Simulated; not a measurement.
Li₂H₆Pt in space group Fm-3m (No. 225; Li on 8c, H on 24e, Pt on 4a) at seven volumes, DFT-r²SCAN with PAW potentials, atoms relaxed at each in a fixed cubic cell. One row is withheld.

```json
[
 {"V (Å³/atom)": "7.573", "P (GPa)": "3.84"},
 {"V (Å³/atom)": "7.822", "P (GPa)": "?"},
 {"V (Å³/atom)": "8.072", "P (GPa)": "1.08"},
 {"V (Å³/atom)": "8.322", "P (GPa)": "-0.01"},
 {"V (Å³/atom)": "8.571", "P (GPa)": "-0.92"},
 {"V (Å³/atom)": "8.821", "P (GPa)": "-1.67"},
 {"V (Å³/atom)": "9.071", "P (GPa)": "-2.37"}
]
```

Q: Fit the shown pressures and predict the withheld one.

A: P = (3/2)B₀(x^(7/2) − x^(5/2))[1 + (3/4)(B′ − 4)(x − 1)] with x = (V₀/V)^(2/3). Least squares on the six rows gives V₀ = 8.322 Å³/atom, B₀ = 33.1 GPa, B′ = 4.41. At V = 7.822, x = 1.0422 and P = 2.35 GPa. The run itself gave 2.37 GPa.

The first step of the workflow began from a Materials Project structure, measured or hypothetical; the Crystallography Open Database copy checked does not list it. Its standing as an ambient phase is unchecked. Symmetry was held in the r²SCAN relaxation; whether a distortion lowers the energy is not shown. No spin polarisation was allowed. Spin–orbit coupling is left out wherever it is not named.

Potentials: the later of the program's two PAW sets.
